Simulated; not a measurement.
Input:

Input:
```yaml
crystal:
  lattice:
    - [-1.7174097702, 1.7174097702, 3.8526089828]
    - [1.7174097702, -1.7174097702, 3.8526089828]
    - [1.7174097702, 1.7174097702, -3.8526089828]
  atoms:
    - { symbol: Cu, position: [0.0, 0.0, 0.0] }
    - { symbol: Al, position: [0.3344431211, 0.3344431211, 0.0] }
    - { symbol: Al, position: [0.6655568789, 0.6655568789, 0.0] }
kpoints:
  mp_grid: { grid: [17, 17, 17] }
basis: { xc_grid: 2 }
hamiltonian:
  xc: pbe
  pseudopotentials: { kind: paw }
scf:
  occupations: { method: gaussian, width: 0.1 }
relax:
  f_tol: 0.01
  max_steps: 60
  cell: { stress_tol: 0.015 }
output: { eigenvalues: true }
```

Output (shortened):

```
Pseudopotential: Cu, paw, valence charge 19
Pseudopotential: Al, paw, valence charge 3
Functional definition: PBE
Crystal: 3 atoms, lattice volume = 45.453 Å³
Basis set: ecut = 420 eV, 877 PW (Γ), exchange–correlation on 64×64×64 points (8 copies of the dense FFT grid, shifted against one another)
Bands: 17, of which v1, the nominal top of the filled ones, is band 13 counted from 1 (12 counted from 0)
Symmetry: 16 space group operations
Space group: I4/mmm (ITA 139), of the structure as read, at distance tolerance 3.6e-5 Å
k-points: 405 of 4913
SCF iter   1: F=—  HF=-7700.255965 eV  |F-HF|=—  |Δ(HF+E_count)|=         —  Δρ=2.27e-3  dr2=2.28e-3  ethr=1.77e-3  ⟨swp⟩=5.2  Hψ=33887  notcnv=0
preconditioner: auto → Kerker (q_TF=auto, 2.470 Å⁻¹)
SCF iter   2: F=—  HF=-7700.255620 eV  |F-HF|=—  |Δ(HF+E_count)|=   3.45e-4  Δρ=1.23e-3  dr2=8.88e-4  ethr=9.12e-6  ⟨swp⟩=2.0  Hψ=11773  notcnv=0
SCF iter   3: F=—  HF=-7700.255386 eV  |F-HF|=—  |Δ(HF+E_count)|=   2.34e-4  Δρ=8.89e-4  dr2=2.23e-4  ethr=3.55e-6  ⟨swp⟩=2.3  Hψ=9690  notcnv=0
SCF iter   4: F=—  HF=-7700.255320 eV  |F-HF|=—  |Δ(HF+E_count)|=   6.59e-5  Δρ=1.21e-4  dr2=6.56e-6  ethr=8.91e-7  ⟨swp⟩=2.2  Hψ=9727  notcnv=0
SCF iter   5: F=—  HF=-7700.255325 eV  |F-HF|=—  |Δ(HF+E_count)|=   4.16e-6  Δρ=3.73e-5  dr2=4.55e-7  ethr=2.62e-8  ⟨swp⟩=2.1  Hψ=9831  notcnv=0
SCF iter   6: F=-7700.255324 eV  HF=-7700.255324 eV  |F-HF|=5.50e-9  |Δ(HF+E_count)|=   9.69e-8  Δρ=6.70e-6  dr2=1.86e-8  ethr=4.00e-10  ⟨swp⟩=5.8  Hψ=31282  notcnv=0
SCF 1 converged in 6 iterations: F = -7700.255324 eV  dr2 = 1.86e-8
relax step   1: F+E_penalty+E_count = -7700.25532448 eV  Δ(F+E_penalty+E_count) = +0.000e0 eV  max|allowed force component| = 1.461e-3 eV/Å  Δτ_max = 0.0000 Å  P = +0.007 GPa  Ω = 45.453 Å³  (6 SCF iters, dr2 threshold 1.00e-7 eV, accepted)
Crystal: 3 atoms, lattice volume = 45.461 Å³
iter 1 solved again at ethr=4.57e-9 eV; its pass at ethr=3.10e-3 eV (dr2=1.14e-6 eV) is discarded
SCF iter   1: F=—  HF=-7700.255321 eV  |F-HF|=—  |Δ(HF+E_count)|=         —  Δρ=5.33e-5  dr2=1.09e-6  ethr=4.57e-9  ⟨swp⟩=2.5  Hψ=37569  notcnv=0
preconditioner: auto → Kerker (q_TF=auto, 2.469 Å⁻¹)
SCF iter   2: F=—  HF=-7700.255324 eV  |F-HF|=—  |Δ(HF+E_count)|=   3.05e-6  Δρ=1.32e-5  dr2=9.52e-8  ethr=4.36e-9  ⟨swp⟩=2.3  Hψ=9069  notcnv=0
SCF iter   3: F=—  HF=-7700.255324 eV  |F-HF|=—  |Δ(HF+E_count)|=   3.02e-8  Δρ=9.61e-6  dr2=5.52e-8  ethr=3.81e-10  ⟨swp⟩=2.3  Hψ=10025  notcnv=0
SCF iter   4: F=—  HF=-7700.255324 eV  |F-HF|=—  |Δ(HF+E_count)|=   1.02e-8  Δρ=3.09e-6  dr2=2.76e-9  ethr=2.21e-10  ⟨swp⟩=2.4  Hψ=9837  notcnv=0
iter 5 did not close the SCF: its close was put off for the readings that it lacked (scf_convergence_deferred on its scf_iter line)
SCF iter   5: F=-7700.255324 eV  HF=-7700.255324 eV  |F-HF|=9.09e-12  |Δ(HF+E_count)|=  2.81e-10  Δρ=4.90e-7  dr2=9.07e-11  ethr=1.11e-11  ⟨swp⟩=1.3  Hψ=7527  notcnv=0
SCF iter   6: F=-7700.255324 eV  HF=-7700.255324 eV  |F-HF|=9.09e-12  |Δ(HF+E_count)|=  2.18e-11  Δρ=1.10e-7  dr2=5.90e-12  ethr=1.00e-12  ⟨swp⟩=1.9  Hψ=18951  notcnv=0
SCF 2 converged in 6 iterations: F = -7700.255324 eV  dr2 = 5.90e-12
relax step   2: F+E_penalty+E_count = -7700.25532366 eV  Δ(F+E_penalty+E_count) = +8.240e-7 eV  max|allowed force component| = 1.413e-3 eV/Å  Δτ_max = 0.0001 Å  P = -0.003 GPa  Ω = 45.461 Å³  energy of the carried Pulay correction = -3.709e-6 eV  (6 SCF …
Crystal: 3 atoms, lattice volume = 45.463 Å³
iter 1 solved again at ethr=6.03e-9 eV; its pass at ethr=3.10e-3 eV (dr2=1.51e-6 eV) is discarded
SCF iter   1: F=—  HF=-7700.255322 eV  |F-HF|=—  |Δ(HF+E_count)|=         —  Δρ=7.07e-5  dr2=1.40e-6  ethr=6.03e-9  ⟨swp⟩=2.0  Hψ=38262  notcnv=0
preconditioner: auto → Kerker (q_TF=auto, 2.469 Å⁻¹)
SCF iter   2: F=—  HF=-7700.255325 eV  |F-HF|=—  |Δ(HF+E_count)|=   2.63e-6  Δρ=3.69e-5  dr2=4.77e-7  ethr=5.61e-9  ⟨swp⟩=1.0  Hψ=6885  notcnv=0
SCF iter   3: F=—  HF=-7700.255325 eV  |F-HF|=—  |Δ(HF+E_count)|=   7.74e-8  Δρ=2.56e-5  dr2=1.92e-7  ethr=1.91e-9  ⟨swp⟩=2.3  Hψ=10069  notcnv=0
SCF iter   4: F=—  HF=-7700.255325 eV  |F-HF|=—  |Δ(HF+E_count)|=   4.47e-8  Δρ=3.84e-6  dr2=6.36e-9  ethr=7.68e-10  ⟨swp⟩=2.3  Hψ=10301  notcnv=0
iter 5 did not close the SCF: its close was put off for the readings that it lacked (scf_convergence_deferred on its scf_iter line)
SCF iter   5: F=-7700.255325 eV  HF=-7700.255325 eV  |F-HF|=5.00e-10  |Δ(HF+E_count)|=   1.90e-9  Δρ=1.19e-6  dr2=5.61e-10  ethr=2.54e-11  ⟨swp⟩=2.3  Hψ=10331  notcnv=0
SCF iter   6: F=-7700.255325 eV  HF=-7700.255325 eV  |F-HF|=7.28e-12  |Δ(HF+E_count)|=  6.18e-11  Δρ=1.96e-7  dr2=1.58e-11  ethr=2.24e-12  ⟨swp⟩=2.0  Hψ=21111  notcnv=0
SCF 3 converged in 6 iterations: F = -7700.255325 eV  dr2 = 1.58e-11
relax step   3: F+E_penalty+E_count = -7700.25532500 eV  Δ(F+E_penalty+E_count) = -1.344e-6 eV  max|allowed force component| = 1.450e-3 eV/Å  Δτ_max = 0.0004 Å  P = +0.014 GPa  Ω = 45.463 Å³  energy of the carried Pulay correction = -5.331e-6 eV  (6 SCF …
Crystal: 3 atoms, lattice volume = 45.470 Å³
iter 1 solved again at ethr=6.78e-9 eV; its pass at ethr=3.10e-3 eV (dr2=1.69e-6 eV) is discarded
SCF iter   1: F=—  HF=-7700.255320 eV  |F-HF|=—  |Δ(HF+E_count)|=         —  Δρ=6.73e-5  dr2=1.72e-6  ethr=6.78e-9  ⟨swp⟩=1.1  Hψ=32975  notcnv=0
preconditioner: auto → Kerker (q_TF=auto, 2.469 Å⁻¹)
SCF iter   2: F=—  HF=-7700.255322 eV  |F-HF|=—  |Δ(HF+E_count)|=   2.72e-6  Δρ=1.24e-5  dr2=1.32e-7  ethr=6.78e-9  ⟨swp⟩=2.5  Hψ=9384  notcnv=0
SCF iter   3: F=—  HF=-7700.255322 eV  |F-HF|=—  |Δ(HF+E_count)|=   4.21e-8  Δρ=1.03e-5  dr2=7.31e-8  ethr=5.27e-10  ⟨swp⟩=2.2  Hψ=9930  notcnv=0
SCF iter   4: F=—  HF=-7700.255322 eV  |F-HF|=—  |Δ(HF+E_count)|=   1.33e-8  Δρ=2.25e-6  dr2=2.84e-9  ethr=2.92e-10  ⟨swp⟩=2.2  Hψ=9741  notcnv=0
iter 5 did not close the SCF: its close was put off for the readings that it lacked (scf_convergence_deferred on its scf_iter line)
SCF iter   5: F=-7700.255322 eV  HF=-7700.255322 eV  |F-HF|=1.91e-11  |Δ(HF+E_count)|=  3.73e-11  Δρ=3.48e-7  dr2=7.95e-11  ethr=1.14e-11  ⟨swp⟩=2.3  Hψ=10556  notcnv=0
SCF iter   6: F=-7700.255322 eV  HF=-7700.255322 eV  |F-HF|=5.46e-12  |Δ(HF+E_count)|=  6.46e-11  Δρ=1.20e-7  dr2=9.31e-12  ethr=1.00e-12  ⟨swp⟩=2.0  Hψ=21072  notcnv=0
SCF 4 converged in 6 iterations: F = -7700.255322 eV  dr2 = 9.31e-12
relax step   4: F+E_penalty+E_count = -7700.25532228 eV  Δ(F+E_penalty+E_count) = +2.724e-6 eV  max|allowed force component| = 6.299e-4 eV/Å  Δτ_max = 0.0002 Å  P = -0.004 GPa  Ω = 45.470 Å³  energy of the carried Pulay correction = -8.533e-6 eV  (6 SCF …
Crystal: 3 atoms, lattice volume = 45.470 Å³
iter 1 solved again at ethr=4.62e-8 eV; its pass at ethr=3.10e-3 eV (dr2=1.15e-5 eV) is discarded
SCF iter   1: F=—  HF=-7700.255329 eV  |F-HF|=—  |Δ(HF+E_count)|=         —  Δρ=1.33e-6  dr2=4.49e-10  ethr=4.62e-8  ⟨swp⟩=3.0  Hψ=52264  notcnv=0
preconditioner: auto → Kerker (q_TF=auto, 2.469 Å⁻¹)
SCF iter   2: F=—  HF=-7700.255330 eV  |F-HF|=—  |Δ(HF+E_count)|=   1.88e-6  Δρ=6.50e-7  dr2=6.35e-11  ethr=1.79e-12  ⟨swp⟩=3.0  Hψ=14614  notcnv=0
SCF iter   3: F=—  HF=-7700.255330 eV  |F-HF|=—  |Δ(HF+E_count)|=  7.64e-11  Δρ=4.10e-7  dr2=3.35e-11  ethr=1.00e-12  ⟨swp⟩=1.0  Hψ=6885  notcnv=0
SCF iter   4: F=—  HF=-7700.255330 eV  |F-HF|=—  |Δ(HF+E_count)|=  3.82e-11  Δρ=1.66e-7  dr2=7.50e-12  ethr=1.00e-12  ⟨swp⟩=1.0  Hψ=6885  notcnv=0
iter 5 did not close the SCF: its close was put off for the readings that it lacked (scf_convergence_deferred on its scf_iter line)
SCF iter   5: F=-7700.255330 eV  HF=-7700.255330 eV  |F-HF|=0.00e0  |Δ(HF+E_count)|=    0.00e0  Δρ=3.97e-8  dr2=9.36e-13  ethr=1.00e-12  ⟨swp⟩=1.0  Hψ=6885  notcnv=0
iter 6 did not close the SCF: its close was put off for the readings that it lacked (scf_convergence_deferred on its scf_iter line)
SCF iter   6: F=-7700.255330 eV  HF=-7700.255330 eV  |F-HF|=0.00e0  |Δ(HF+E_count)|=    0.00e0  Δρ=2.65e-8  dr2=2.53e-13  ethr=1.00e-12  ⟨swp⟩=1.0  Hψ=6885  notcnv=0
iter 7 did not close the SCF: its close was put off for the readings that it lacked (scf_convergence_deferred on its scf_iter line)
SCF iter   7: F=-7700.255330 eV  HF=-7700.255330 eV  |F-HF|=9.09e-13  |Δ(HF+E_count)|=  9.09e-13  Δρ=6.62e-9  dr2=2.01e-14  ethr=1.00e-12  ⟨swp⟩=1.0  Hψ=6885  notcnv=0
iter 8 did not close the SCF: its close was put off for the readings that it lacked (scf_convergence_deferred on its scf_iter line)
SCF iter   8: F=-7700.255330 eV  HF=-7700.255330 eV  |F-HF|=1.82e-12  |Δ(HF+E_count)|=  9.09e-13  Δρ=3.46e-9  dr2=5.01e-15  ethr=1.00e-12  ⟨swp⟩=1.0  Hψ=6885  notcnv=0
SCF iter   9: F=-7700.255330 eV  HF=-7700.255330 eV  |F-HF|=0.00e0  |Δ(HF+E_count)|=    0.00e0  Δρ=1.13e-9  dr2=5.71e-16  ethr=1.00e-12  ⟨swp⟩=2.0  Hψ=18962  notcnv=0
SCF 5 converged in 9 iterations: F = -7700.255330 eV  dr2 = 5.71e-16
relax step   5: F+E_penalty+E_count = -7700.25533045 eV  Δ(F+E_penalty+E_count) = -8.171e-6 eV  max|allowed force component| = 6.271e-4 eV/Å  Δτ_max = 0.0000 Å  P = -0.004 GPa  Ω = 45.470 Å³  stress off target by 4.58e-3 GPa  SCF on the basis re-selected at …
basis re-selected at this cell: Δ(F+E_penalty+E_count) = -8.171e-6 eV, ΔP = +0.000 GPa vs the last step
the relaxation is at rest under the 16 symmetry operations that the run kept from its start: a minimum is not shown …
SCF converged after 9 iterations
Stability not checked: this state was not tested for a lower state beside it, because too few of the mixer's solves of this state at the end of the SCF gave a …
Free energy (F): -7700.255330 eV
Harris-Foulkes:  -7700.255330 eV  (|F-HF|=0.00e0)
Internal energy: -7700.250282 eV  (E = F + TS)
E sigma→0 (E₀):  -7700.252806 eV
Entropy (-TS):   -0.005048 eV (-1.683 meV/atom)
Fermi energy:    10.363988 eV
--- Per-component energies (eV) ---
  E_band       = -464.090701
  E_kinetic    = 345.102988
  E_local      = -5800.445317  (includes V_loc(G=0)·N_el)
  E_nonlocal   = 408.711567
  E_hartree    = 2606.403416
  E_xc         = -169.019615
  E_vxc        = -173.465387  (∫ρ·V_xc dr)
  E_paw        = -2596.316065  (= ΣΔE_a)
  E_vpaw       = -456.801656  (= ΣTr[D̂ρ^β])
  E_aug_tail   = 0.000272  (compensation charges beyond the density's cutoff)
  E_ewald      = -2494.687528
  E_smearing   = -0.005048  (= −TS)
  E_closure    = 0.000000  (closes the sum)
  Σ components = -7700.255330   (vs F -7700.255330, Δ=0.00e0)
  [band-id]    e_kinetic+e_local+e_nonlocal+2·e_hartree+e_vxc+e_vpaw+e_augmentation_tail = -464.090701   (vs E_band -464.090701, Δ=-5.54e-7)
--- Forces (eV/Å), atoms counted from 1 ---
  atom   1  Cu     0.00000000     0.00000000     0.00000000
  atom   2  Al     0.00000000     0.00000000    -0.00062711
  atom   3  Al     0.00000000     0.00000000     0.00062711
  max |Σ_I F_I| component: 1.08e-19 eV/Å
--- Stress (GPa, compression-positive) ---
       -0.004582       0.000000       0.000000
        0.000000      -0.004582       0.000000
        0.000000       0.000000      -0.002093
  P = ⅓ Tr σ = -0.0038 GPa (-0.038 kbar)
--- Band table (eV; the first three rows and the last of 405) ---
  k-point 0: bands = ["-103.1732", "-60.6077", "-60.5005", "-60.5005", "-0.5709", "5.7220", "6.4399", "6.5178", "6.5178", "6.8442", "9.4000", "10.2031", "13.3941", "13.3941", "13.7097", "13.7097", "14.5513"]
  k-point 1: bands = ["-103.1732", "-60.6077", "-60.5005", "-60.5005", "-0.4835", "5.7538", "6.4485", "6.4890", "6.4977", "6.8214", "9.4751", "10.1989", "12.6702", "12.8367", "13.3206", "13.3537", "15.4643"]
  k-point 2: bands = ["-103.1732", "-60.6077", "-60.5006", "-60.5006", "-0.2223", "5.8415", "6.4039", "6.4487", "6.4756", "6.7504", "9.6450", "10.1741", "11.7478", "12.0177", "12.5792", "12.6765", "16.9521"]
  k-point 404: bands = ["-103.1732", "-60.6078", "-60.5005", "-60.5005", "1.6507", "2.2789", "6.3294", "6.3985", "6.7195", "6.7204", "6.8486", "10.3323", "10.8824", "13.5359", "14.2545", "19.1371", "19.7910"]
--- Relaxed structure (4 steps of the walk, 4 accepted, 1 SCFs on fresh bases) ---
  F+E_penalty+E_count = -7700.25533045 eV   max|allowed force component| = 6.271e-4 eV/Å   (the final SCF, on the basis selected at the relaxed cell)
  cell:  # Å, volume = 45.4701 Å³
    - [-1.7182190061760454, 1.7182190061760454, 3.8504266358426222]
    - [1.7182190061760454, -1.7182190061760454, 3.8504266358426222]
    - [1.7182190061760454, 1.7182190061760454, -3.8504266358426222]
  atoms:
    - { symbol: Cu, position: [0.0, 0.0, 0.0] }
    - { symbol: Al, position: [0.33439703436517904, 0.33439703436517904, 0.0] }
    - { symbol: Al, position: [0.6656029656348211, 0.6656029656348211, 0.0] }
```

Cost: roughly 60 core-seconds on shared cores.

The cell is a constructed one: a structure type filled with these elements; the Crystallography Open Database copy checked does not list it. It is not the phase usual at ambient conditions (space group No. 140). The cell was relaxed with PBE under the symmetry of its start; its stability against distortions is not shown here. No spin polarisation was allowed.

Potentials: the later of the program's two PAW sets.

The program is a plane-wave DFT code.
